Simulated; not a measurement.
## Data sheet: MgTe (DFT)

MgTe:
```yaml
crystal:
  lattice:
    - [4.26457, 0.00000, 0.00000]
    - [0.00000, 4.26457, 0.00000]
    - [0.00000, 0.00000, 7.81600]
  atoms:
    - { symbol: Mg, position: [0.00000, 0.50000, 0.00000] }
    - { symbol: Mg, position: [0.50000, 0.00000, 0.50000] }
    - { symbol: Te, position: [0.00000, 0.00000, 0.25000] }
    - { symbol: Te, position: [0.00000, 0.00000, 0.75000] }
```

Space group P4_2/mmc (No. 131); conventional cell a = b = 4.265 Å, c = 7.816 Å, α = β = γ = 90.00°.

Method: the unnamed program at the PBE level (PAW). Structure relaxed to zero pressure with the same functional. Other levels are named where they apply.

### Cell and energy

```yaml
volume_per_atom: 35.54 Å³
density: 3.55 g/cm³
Formation energy from the elements (no fitted shifts): -530 meV/atom
```

### Electronic structure

```yaml
band_gap: 0.20 eV (indirect)
valence_band_maximum: at M
conduction_band_minimum: at X (2 equivalent valleys)
smallest_direct_gap_on_the_standard_path: 0.45 eV
electron_effective_mass: 0.27, 0.37, 1.1 mₑ (principal values)
hole_effective_mass: 0.16, 2.6, 2.6 mₑ (principal values)
```

### Mechanics

```yaml
Bulk modulus (Birch–Murnaghan fit): 28.4 GPa
Pressure derivative B′: 4.0
```

A made-up cell: these elements were put on the sites of a structure type; neither database checked (COD, Materials Project) lists it. COD files the formula under space group No. 186. Its standing as an ambient phase is unchecked. The PBE relaxation kept the symmetry of its start; its stability against distortions is not shown here. The references are the lowest solids computed at this level, not always the standard phases. Spin–orbit coupling is left out wherever it is not named.

Potentials: the later of the program's two PAW sets.
